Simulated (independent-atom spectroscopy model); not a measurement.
Simulated ion backscattering from a thin film (Rutherford cross sections with L'Ecuyer screening, mean atomic weights, no energy loss or resonances); ideal resolution, and atoms about as light as the ion give no peak. Conditions: 2 MeV ⁴He ions, scattering angle 170°.

Q: Every element of the compound shows at least one peak. Which elements are present, and in what ratio?

```tsv
energy (keV)	relative intensity
623	2.4
1472	100.0
1592	55.8
```

In this model the signal per atom, relative to the largest, is 0.0436 for the peak at 623, 0.597 for the peak at 1472, 1.00 for the peak at 1592.

A: Cr₃GaN. Assignments: 623 N, 1472 Cr, 1592 Ga. Intensity over signal per atom gives N 2.4/0.0436 ≈ 56, Cr 100.0/0.597 ≈ 170, Ga 55.8/1.00 ≈ 56, in the ratio 1 : 3 : 1.
